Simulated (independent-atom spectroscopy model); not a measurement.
**X-ray reflectivity of Ru / V / Al / SrTiO₃**

Simulated: specular X-ray reflectivity by Parratt recursion with Névot-Croce roughness and Henke factors; no beam divergence or background; θ is the grazing angle of incidence, not 2θ. Photon energy 6930.3 eV; layers from the top.

```tsv
layer	density (g/cm³)	thickness (nm)	roughness of its top (nm)
Ru	10.57	17.4	0.74
V	5.88	15.7	0.77
Al	2.53	2.61	0.33
SrTiO₃	5.12	substrate	0.58
```

(θ (°), log₁₀ R): (0.080, -0.01), (0.110, -0.02), (0.140, -0.02), (0.170, -0.03), (0.200, -0.04), (0.230, -0.04), (0.260, -0.05), (0.290, -0.06), (0.320, -0.07), (0.350, -0.08), (0.380, -0.10), (0.410, -0.12), (0.440, -0.15), (0.470, -0.20), (0.500, -0.28), (0.530, -0.46), (0.560, -0.88), (0.590, -1.22), (0.620, -1.17), (0.650, -1.28), (0.680, -1.32), (0.710, -1.36), (0.740, -1.65), (0.770, -2.44), (0.800, -2.19), (0.830, -1.82), (0.860, -1.87), (0.890, -2.16), (0.920, -2.29), (0.950, -2.18), (0.980, -2.30), (1.010, -2.88), (1.040, -3.51), (1.070, -2.61), (1.100, -2.40), (1.130, -2.53), (1.160, -2.94), (1.190, -3.15), (1.220, -2.94), (1.250, -2.98), (1.280, -3.46), (1.310, -4.47), (1.340, -3.34), (1.370, -3.03), (1.400, -3.07), (1.430, -3.39), (1.460, -3.90), (1.490, -3.82), (1.520, -3.66), (1.550, -3.85), (1.580, -4.55), (1.610, -4.45), (1.640, -3.85), (1.670, -3.69), (1.700, -3.79), (1.730, -4.12), (1.760, -4.65), (1.790, -4.68), (1.820, -4.49), (1.850, -4.57)

The reflectivity stays below one half from 0.53° on. Away from its ends the grid shows 9 minima deeper than 0.02 in log₁₀ R, and log₁₀ R is -4.6 at 1.85°.
